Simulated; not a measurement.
K₂MgCl₄: frozen normal mode

Computed with an electronic-structure code, DFT PBE, scalar-relativistic, plane waves, PAW. Cutoff 420 eV, Γ-centred 6×6×6 k-points, Gaussian smearing of 0.05 eV. No spin polarisation. Energies are free energies at this smearing, counted from the undisturbed cell; pressure is positive in compression.

The undisturbed cell (relaxed at this level; it needn't be the usual structure):

```
K Mg Cl
1.0
    -2.50466    2.50466    7.88039
     2.50466   -2.50466    7.88039
     2.50466    2.50466   -7.88039
K Mg Cl
2 1 4
Cartesian
  0.0000 0.0000 10.1209
  0.0000 0.0000 5.6399
  0.0000 0.0000 0.0000
  0.0000 0.0000 13.2479
  0.0000 0.0000 2.5128
  0.0000 2.5047 0.0000
  2.5047 0.0000 0.0000
```

A zone-centre mode of this cell is frozen in: each atom moves by x times its row below, so x is the largest displacement.
```
atom ux uy uz
  K1   1.000  0.000  0.000
  K2   1.000  0.000  0.000
 Mg3  -0.303  0.000  0.000
 Cl4  -0.879  0.000  0.000
 Cl5  -0.879  0.000  0.000
 Cl6   0.120  0.000  0.000
 Cl7  -0.360  0.000  0.000
```

```csv
x (Å),ΔE (meV/cell),force along the mode (eV/Å),pressure (GPa),gap on the mesh (eV)
-0.3000,81.2,0.69,0.4,4.79
-0.1500,16.1,?,0.1,?
0.0000,0.0,0.00,0.0,4.75
0.0375,0.9,-0.05,0.0,4.75
0.0750,3.7,-0.10,0.0,4.76
0.1125,8.7,-0.16,0.1,4.76
0.1875,26.4,-0.32,0.2,4.77
0.2250,40.2,?,0.2,?
0.2625,58.2,-0.54,0.3,4.78
```

By symmetry 0.3000 repeats -0.3000, -0.2250 repeats 0.2250, 0.1500 repeats -0.1500, -0.0750 repeats 0.0750 in energy; the slope of the energy along the path changes sign there.

Q: Give the withheld values.

A: force along the mode (eV/Å) at x (Å) = -0.1500: 0.23; gap on the mesh (eV) at x (Å) = -0.1500: 4.77; force along the mode (eV/Å) at x (Å) = 0.2250: -0.42; gap on the mesh (eV) at x (Å) = 0.2250: 4.78.

Cost: 9 runs of about 3.7 core-minutes in all, on Arm Neoverse V2 (shared hosts).